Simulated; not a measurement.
## From formation energies to a reaction energy: CaBr

The calculation used DFT PBE, scalar-relativistic, plane waves, PAW. All cells share a 420 eV cutoff and Γ-centred k meshes spaced at most about 0.3 Å⁻¹ (about 0.25 or finer for metals, 2π included). No spin polarisation.

The zero of energy is the elements' standard structures at the same level; no fitted shifts are applied. The references include crystalline Br.

All energies are static (0 K, no zero-point motion). In CaBr Cmmm an odd number of electrons in the primitive cell allows no gap without spin; a larger cell or a magnetic state could open one. A magnetic state wasn't ruled out in cells without spin, among them CaBr Cmmm. The reference form of Br is held partly by dispersion forces, which this level lacks.

A trial structure of CaBr (reached from: LiMg type (Cmmm); relaxed: space group Cmmm (No. 65), a = 3.828 Å, b = 7.443 Å, c = 4.707 Å) has a formation energy of -1.204 eV/atom. At its composition the lowest mixture among the elements and 1 reference phase computed alike (others may be missing) consists of these:

```tsv
phase	source	ΔE_f (eV/atom)
Ca (solid)	element	0.000
CaBr2 (Pnnm)	COD	-2.049
```

Question: Write the balanced decomposition and find its energy per atom, per formula unit and per mole of formula units.

Answer: Balancing Ca and Br gives 2 CaBr → Ca + CaBr2. The left side holds 4 atoms, and the products take 1/4 (Ca) and 3/4 (CaBr2) of them. The mixture therefore lies at 1/4 × (0.000) + 3/4 × (-2.049) = -1.537 eV/atom. The reaction energy is -1.537 − (-1.204) = -0.333 eV/atom. Times 2 atoms that is -0.666 eV per CaBr, and times 96.485 it is -64 kJ per mole of CaBr. Decomposition is downhill, so the trial structure is unstable against this mixture.
